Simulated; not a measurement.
With PBEsol in a plane-wave PAW code, B$_{2}$CO in the tetragonal phase (P-4m2; B on 2g, C on 1a, O on 1c) relaxes to a = 2.645 Å, c = 3.651 Å. B has 4 nearest neighbours from 1.57 Å (tetrahedral); C has 4 nearest neighbours from 1.57 Å (tetrahedral); O has 4 nearest neighbours from 1.65 Å (tetrahedral). Its formation energy from the elements is -0.90 eV/atom, with no fitted shifts.

It is gapped at this level: 1.57 eV (indirect). The valence maximum lies at Γ and the conduction minimum at M. The screened hybrid HSE06 puts the gap at 2.94 eV. The electron mass is 0.33, 0.33, 0.36 mₑ (principal values).

The bulk modulus is 295 GPa. The relaxed-ion elastic constants in GPa are C11 = 711, C12 = 44.2, C13 = 145, C33 = 564, C44 = 188, C66 = 247. The elastic constants imply a Debye temperature near 1490 K. Perturbation theory gives ε∞ = 5.07 (xx = yy), 5.20 (zz). Letting the ions move raises it to ε0 = 14.0 (xx = yy), 9.40 (zz). Born charges are B +2.05, C -1.97, O -2.12 e. The phonon dispersion is stable (no imaginary branch). Without the LO–TO term the highest mode at Γ lies at 1202 cm^-1.

The start of the workflow was typed in or built on a structure type; neither database checked (COD, Materials Project) lists it. Its standing as an ambient phase is unchecked. The PBEsol relaxation kept the symmetry of its start. The references are the lowest solids computed at this level, not always the standard phases (solids in place of the gases).

Potentials: the earlier of the program's two PAW sets. The files were generated under PBE; for other functionals the program regenerates the frozen cores, and for LDA and PBEsol the local potential too.
